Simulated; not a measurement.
VO$_{2}$: one structure

VO₂: cubic, a = 4.7950 Å, b = 4.7950 Å, c = 4.7950 Å, α = 90.00°, β = 90.00°, γ = 90.00°.

### Question
Compute d for (-2 3 -1) and (-1 2 3) and their interplanar angle.

### Answer
d(-2 3 -1) = 1.282 Å, d(-1 2 3) = 1.282 Å, angle between normals 69.1°; both lie in the zone [11 7 -1].

### Question
Give the spacings of the planes (3 3 -1) and (210) and the angle between them.

### Answer
d(3 3 -1) = 1.100 Å, d(210) = 2.144 Å, angle between normals 22.6°; both lie in the zone [1 -2 -3].

### Question
Give the spacings of the planes (321) and (323) and the angle between them.

### Answer
d(321) = 1.282 Å, d(323) = 1.022 Å, angle between normals 24.3°; both lie in the zone [2 -3 0].

Relaxed structure: PBE, magnetic, in a state not proven the lowest, no dispersion term. The cell is a decorated prototype, which may or may not be a known phase. Analysis: spglib and pymatgen, 0.01 Å.
